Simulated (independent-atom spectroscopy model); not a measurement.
## X-ray reflectivity of Ti / LiNbO₃ / InP

Calculated: specular X-ray reflectivity by Parratt recursion with Névot-Croce roughness and Henke factors; no beam divergence or background; θ is the grazing angle of incidence, not 2θ. Photon energy 10000 eV; layers from the top.

```csv
layer,density (g/cm³),thickness (nm),roughness of its top (nm)
Ti,4.51,19.5,0.5
LiNbO₃,4.17,42.6,0.24
InP,4.81,substrate,0.33
```

(θ (°), log₁₀ R): (0.060, -0.01), (0.070, -0.02), (0.080, -0.02), (0.090, -0.02), (0.100, -0.02), (0.110, -0.03), (0.120, -0.03), (0.130, -0.03), (0.140, -0.04), (0.150, -0.04), (0.160, -0.04), (0.170, -0.05), (0.180, -0.06), (0.190, -0.06), (0.200, -0.08), (0.210, -0.09), (0.220, -0.12), (0.230, -0.21), (0.240, -0.29), (0.250, -0.51), (0.260, -0.57), (0.270, -0.85), (0.280, -1.03), (0.290, -1.10), (0.300, -1.33), (0.310, -1.51), (0.320, -1.44), (0.330, -1.44), (0.340, -1.58), (0.350, -1.65), (0.360, -1.61), (0.370, -1.61), (0.380, -1.73), (0.390, -1.91), (0.400, -1.98), (0.410, -1.97), (0.420, -2.04), (0.430, -2.21), (0.440, -2.36), (0.450, -2.33), (0.460, -2.26), (0.470, -2.29), (0.480, -2.39), (0.490, -2.45), (0.500, -2.40), (0.510, -2.34), (0.520, -2.38), (0.530, -2.50), (0.540, -2.62), (0.550, -2.64)

The reflectivity stays below one half from 0.25° on. Away from its ends the grid shows 4 minima deeper than 0.02 in log₁₀ R, and log₁₀ R is -2.6 at 0.55°.
